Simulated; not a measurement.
# What DFT gives for YOs3

```xyz
4
Lattice="4.0470 0.0000 0.0000 0.0000 4.0470 0.0000 0.0000 0.0000 4.0470" Properties=species:S:1:pos:R:3 pbc="T T T"
Y     0.0000    0.0000    0.0000
Os    0.0000    2.0235    2.0235
Os    2.0235    0.0000    2.0235
Os    2.0235    2.0235    0.0000
```

The numbers come from plane-wave PAW DFT: PBE, no spin polarisation, 420 eV, 8×8×8 Γ-centred k points, fermi-dirac occupations (width 0.017 eV). Nothing was relaxed.

- Charges: Bader charges in e: Y +1.49, Os -0.50. In the mean Y gives up most and Os takes most.
- Contacts: Y–Os at 2.86 Å: least valence density 0.28 e/Å³ and ELF 0.17 there. Os–Os at 2.86 Å: least valence density 0.37 e/Å³ and ELF 0.40 there. These are pseudo-fields; inside the PAW spheres they differ from the all-electron ones.
- Stress: The pressure is 1.7 GPa (compression positive), so with the atoms held at these fractions the cell would first expand.
- Formation energy: 0.44 eV an atom against the elements' usual phases (free molecules for gases, crystals otherwise, with no correction for O₂ or N₂), so at this geometry it isn't bound against them. Relaxing would lower it.
- Electronic structure: It is a metal, with about 5.8 states/eV a cell as the mean within 0.25 eV of the Fermi level, mostly Os d (86 %).

Origin: a known structure type with other elements, at an estimated volume, so it need not be a known compound. Caveats: many states at the Fermi level without spin polarisation, so a magnetic state may lie lower.

The run behind this (4 atoms in its input) needed 22 s on one thread (processor not recorded). The program was a development build.
